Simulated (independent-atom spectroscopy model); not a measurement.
## Ion backscattering of La₁₆Al₁₃

Material: La₁₆Al₁₃, density 5.228 g/cm³ (from a DFT-relaxed cell). Simulated ion backscattering from a thin film (Rutherford cross sections with L'Ecuyer screening, mean atomic weights, no energy loss or resonances); ideal resolution, and atoms about as light as the ion give no peak.

Conditions: 2 MeV ⁴He ions, scattering angle 160°.

```tsv
energy (keV)	assignment	relative intensity	kinematic factor	cross section (b/sr)
1120	Al	4.1	0.5600	0.223
1788	La	100.0	0.8942	4.42
```

**Question.** How do the shares of the listed intensity compare with the atomic fractions?

**Answer.** La: 96.1 % of the intensity, 55.2 % of the atoms; Al: 3.9 % of the intensity, 44.8 % of the atoms. The Rutherford cross section grows roughly as Z².
